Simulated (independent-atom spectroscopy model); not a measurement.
Calculated thin-foil intensities (RBEB ionisation, xraylib yields and rates) for an ideal detector. Only a fixed set of main lines is modelled (Kα, Kβ; from Sc Lℓ, Lη, Lα, Lβ1-4,6,15, Lγ1-3; from Gd Mα and Mβ, which are rough), and Siegbahn partners within 80 eV are merged at their weighted mean. Lines under 0.5 % are left out. Conditions: 100 keV beam, spectrum up to 20 keV.

Problem. Every element of the compound shows at least one peak. Which elements are present, and in what ratio?

| energy (keV) | relative intensity |
| --- | --- |
| 0.811 | 1.7 |
| 0.929 | 27.7 |
| 0.949 | 7.1 |
| 1.022 | 1.4 |
| 1.185 | 30.2 |
| 1.217 | 12.0 |
| 2.307 | 100.0 |
| 2.464 | 6.2 |
| 3.313 | 26.1 |
| 3.590 | 3.0 |
| 5.362 | 1.9 |
| 6.050 | 0.56 |
| 6.054 | 46.6 |
| 6.687 | 4.0 |
| 6.713 | 20.7 |
| 6.832 | 5.7 |
| 7.102 | 7.9 |
| 7.790 | 3.6 |
| 8.041 | 22.9 |
| 8.098 | 2.3 |
| 8.905 | 3.1 |

In this model the signal per atom, relative to the largest, is 1.00 for the peak at 0.929, 0.842 for the peak at 6.054, 0.904 for the peak at 2.307, 0.943 for the peak at 3.313.

Solution. KGd₂CuS₄. Assignments: 0.811 Cu Lℓ, 0.929 Cu Lα1,2, 0.949 Cu Lβ1, 1.022 Cu Lβ3,4, 1.185 Gd Mα1,2, 1.217 Gd Mβ, 2.307 S Kα1,2, 2.464 S Kβ1,3, 3.313 K Kα1,2, 3.590 K Kβ1,3, 5.362 Gd Lℓ, 6.050 Gd Lη, 6.054 Gd Lα1,2, 6.687 Gd Lβ4, 6.713 Gd Lβ1, 6.832 Gd Lβ3, 7.102 Gd Lβ2,15, 7.790 Gd Lγ1, 8.041 Cu Kα1,2, 8.098 Gd Lγ2,3, 8.905 Cu Kβ1,3. Intensity over signal per atom gives Cu 27.7/1.00 ≈ 28, Gd 46.6/0.842 ≈ 55, S 100.0/0.904 ≈ 110, K 26.1/0.943 ≈ 28, in the ratio 1 : 2 : 4 : 1.
